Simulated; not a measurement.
## A decomposition energy, worked out: La3HfO

Computed with DFT PBE, scalar-relativistic, plane waves, PAW. Settings: cutoff 420 eV, Γ-centred meshes spaced at most about 0.3 Å⁻¹, and about 0.25 Å⁻¹ or finer for metals (2π included), Gaussian smearing. No spin polarisation.

Formation energies are uncorrected and refer to the elements' standard structures at the same level (O₂ as a molecule).

These are static total energies at zero pressure. These runs have no spin–orbit coupling, which can matter for Hf. A magnetic state wasn't ruled out in cells without spin, among them La3HfO P6/mmm.

A trial structure of La3HfO (reached from: random cell; relaxed: space group P6/mmm (No. 191), a = 6.648 Å, c = 3.936 Å) has a formation energy of -0.574 eV/atom. At its composition the lowest mixture among the elements and 5 reference phases computed alike (others may be missing) consists of these:

```tsv
phase	source	ΔE_f (eV/atom)
La (solid)	element	0.000
Hf (solid)	element	-0.001
La2O3 (Ia-3)	COD	-3.419
```

The lowest database cell of Hf (-0.001) lies slightly below the reference, hence the non-zero entry.

**Question.** Write the balanced decomposition and find its energy per atom, per formula unit and per mole of formula units.

**Answer.** Balancing La, Hf and O gives 3 La3HfO → 7 La + 3 Hf + La2O3. The left side holds 15 atoms, and the products take 7/15 (La), 3/15 (Hf) and 5/15 (La2O3) of them. The mixture therefore lies at 7/15 × (0.000) + 3/15 × (-0.001) + 5/15 × (-3.419) = -1.140 eV/atom. The reaction energy is -1.140 − (-0.574) = -0.566 eV/atom. Times 5 atoms that is -2.830 eV per La3HfO, and times 96.485 it is -273 kJ per mole of La3HfO. Decomposition is downhill, so the trial structure is unstable against this mixture.
